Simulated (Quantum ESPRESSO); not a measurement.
## Electric field gradients in PbBrF (changed cell)

```
PbBrF
1.0
    4.18506     0.00000     0.00000
    0.00000     4.18506     0.00000
    0.00000     0.00000     7.66234
Pb Br F
2 2 2
Direct
  0.00000   0.50000   0.80940
  0.50000   0.00000   0.19060
  0.50000   0.00000   0.65795
  0.00000   0.50000   0.34205
  0.50000   0.50000   0.00000
  0.00000   0.00000   0.00000
```
The cell was made here from a computed Materials Project entry: Br3 and its equivalents moved by 0.04 Å along (0.00, 0.00, 1.00), space group kept. The parent is PbBrF in P4/nmm; whether this form has been observed was not checked. Stability against distortions was not tested.

Convention: |Vzz| is the largest principal value, η_Q = (Vxx − Vyy)/Vzz, |C_Q| = |eQVzz/h|. Cores are frozen. Against all-electron runs on small test molecules, this scheme's |Vzz| missed by −5 % on Br, −6 to +4 % (−29 % in KF) on F. Pb had no test against all-electron runs. Spin–orbit coupling is left out, a limit on Pb.

Quadrupole moments taken as inputs (sizes, barn, from the tables of PySCF and pymatgen): ⁷⁹Br 0.313.

Q: What do the calculations give at each independent site (field gradients by PBE PAW (JTH datasets; density from pw.x of a modified build of Quantum ESPRESSO, gradients reconstructed from it by a script), 22.5 Ha, k-mesh 6×6×3 through Γ)?

A: 
```
site             site symmetry  Vzz (10²¹ V/m²)   η_Q  ∣C_Q∣ (MHz)
---------------  -------------  ---------------  ----  -----------
Pb (atoms 1, 2)            4mm             8.90  0.00            –
Br (atoms 3, 4)            4mm            -7.95  0.00  60.2 (⁷⁹Br)
F (atoms 5, 6)            -4m2            -0.26  0.00            –
```
